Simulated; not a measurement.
**How far is this BeH4 from the hull?**

All numbers below come from DFT PBE, scalar-relativistic, plane waves, PAW. All cells share a 420 eV cutoff and Γ-centred k meshes spaced at most about 0.3 Å⁻¹ (about 0.25 or finer for metals, 2π included). No spin polarisation.

Energies over the elements count from the elements' standard structures at the same level (H₂ as a molecule), with no fitted energy shifts.

All energies are static (0 K, no zero-point motion). No dispersion correction is applied, so the spacing and binding between layers, chains or molecules are poorly described (BeH4 P4/mmm). With hydrogen, zero-point motion can shift formation energies by some tens of meV/atom.

The competitors are the elements and 1 reference phase of this chemical system (from databases or known types: BeH2), relaxed at the same level; other known phases may be missing.

The candidate was reached from: ordered vacancies on the cation sites of fluorite.

```
CELL_PARAMETERS angstrom
2.50684 0.00000 0.00000
0.00000 2.50684 0.00000
0.00000 0.00000 4.93307
ATOMIC_POSITIONS crystal
Be 0.00000 0.00000 0.00000
H 0.50000 0.00000 0.19306
H 0.00000 0.50000 0.80694
H 0.50000 0.00000 0.80694
H 0.00000 0.50000 0.19306
```

The lowest competing mixture at this composition:

```tsv
phase	space group	source	share of atoms	ΔE_f (eV/atom)
H₂ gas	-	element	0.4000	0.000
BeH2	Ibam (No. 72)	Materials Project	0.6000	-0.053
```

**Question.** What are the hull's energy here, the candidate's formation energy and its margin?

**Answer.** The hull lies at -0.032 eV/atom, the weighted sum of the last column. The candidate has 0.537 eV/atom, which is 0.57 eV/atom above it. The candidate matches no cell in the subsets of the Crystallography Open Database and the Materials Project at hand. Such a cell could exist only far from equilibrium.
